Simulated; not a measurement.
MnGe:
```yaml
crystal:
  lattice:
    - [4.68277, 0.00000, 0.00000]
    - [0.00000, 4.68277, 0.00000]
    - [0.00000, 0.00000, 4.68277]
  atoms:
    - { symbol: Mn, position: [0.63747, 0.13747, 0.36253] }
    - { symbol: Mn, position: [0.86253, 0.86253, 0.86253] }
    - { symbol: Mn, position: [0.13747, 0.36253, 0.63747] }
    - { symbol: Mn, position: [0.36253, 0.63747, 0.13747] }
    - { symbol: Ge, position: [0.34322, 0.84322, 0.65678] }
    - { symbol: Ge, position: [0.15678, 0.15678, 0.15678] }
    - { symbol: Ge, position: [0.84322, 0.65678, 0.34322] }
    - { symbol: Ge, position: [0.65678, 0.34322, 0.84322] }
```
The run is spin-polarised; directions of the spins, atom by atom: ↑ ↑ ↑ ↑ 0 0 0 0.

Relaxed with PBEsol. Special points in fractions of this cell's reciprocal vectors: Γ (0.000, 0.000, 0.000); X (0.000, 0.500, 0.000); M (0.500, 0.500, 0.000); R (0.500, 0.500, 0.500); X1 (0.500, 0.000, 0.000).

### Question
List the band energies nearest the Fermi level at these points for PBEsol in a plane-wave PAW code.

### Answer
In eV from the Fermi level; about four levels below and three above (degenerate sets whole), none deeper than 8.9 eV; points with the same levels are listed once.

```tsv
k	below	above
Γ ↑	-0.73 -0.73 -0.73 -0.72 -0.72	0.01 0.01 0.01
X ↑	-0.53 -0.53 -0.35 -0.35	1.16 1.16 1.24 1.24
M ↑	-1.37 -1.37 -0.92 -0.92	0.15 0.15 0.51 0.51
R ↑	-0.08 -0.08 -0.08 -0.08	4.36 4.36 4.36 4.36
Γ ↓	-1.32 -1.32 -1.32 -0.95 -0.95 -0.95	1.06 1.06 1.06
X ↓	-1.24 -1.24 -0.75 -0.75	0.13 0.13 0.99 0.99
M ↓	-0.46 -0.46 -0.16 -0.16	0.14 0.14 0.24 0.24
R ↓	-1.41 -1.41 -1.41 -1.41 -1.41 -1.41 -1.41 -1.41	0.52 0.52 0.52 0.52
```

Space group P2_13. The first step of the workflow began from a Materials Project structure, measured or hypothetical; the Crystallography Open Database copy checked does not list it. Its standing as an ambient phase is unchecked. The cell was relaxed with PBEsol under the symmetry of its start; whether a distortion lowers the energy is not shown. The final state is ferromagnetic, chosen from 4 collinear starts compared on coarse meshes (ties went to the first, and starts can fall back to one state), not a proven ground state. Spin–orbit coupling is left out wherever it is not named.

Potentials: the later of the program's two PAW sets.
